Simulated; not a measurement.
Mn:
```xyz
1
Lattice="0.0000 1.7301 1.7301 1.7301 0.0000 1.7301 1.7301 1.7301 0.0000" Properties=species:S:1:pos:R:3 pbc="T T T"
Mn     0.0000     0.0000     0.0000
```

Relaxed with PBEsol. Special points in fractions of this cell's reciprocal vectors: Γ (0.000, 0.000, 0.000); X (0.500, 0.000, 0.500); U (0.625, 0.250, 0.625); K (0.375, 0.375, 0.750); L (0.500, 0.500, 0.500); W (0.500, 0.250, 0.750).

List the band energies nearest the Fermi level at these points for DFT-PBEsol with PAW potentials.

In eV from the Fermi level; about four levels below and three above (degenerate sets whole), none deeper than 8.9 eV; … stands for higher levels left out; points with the same levels are listed once.

```tsv
k	below	above
Γ	-8.56 -1.22 -1.22 -1.22	…
X	-5.03 -4.16	1.78 …
U	-4.00 -3.37 -0.83	0.76 …
L	-4.78 -1.36 -1.36	0.48 …
W	-3.74 -2.32 -2.32	0.34 …
```

Space group Fm-3m (fcc (Cu type)). This is a known high-temperature phase of the composition, computed here at zero pressure and temperature. The cell was relaxed with PBEsol under the symmetry of its start; its stability against distortions is not shown here. The workflow began spin-polarised and lost its moments.

Potentials: the later of the program's two PAW sets.
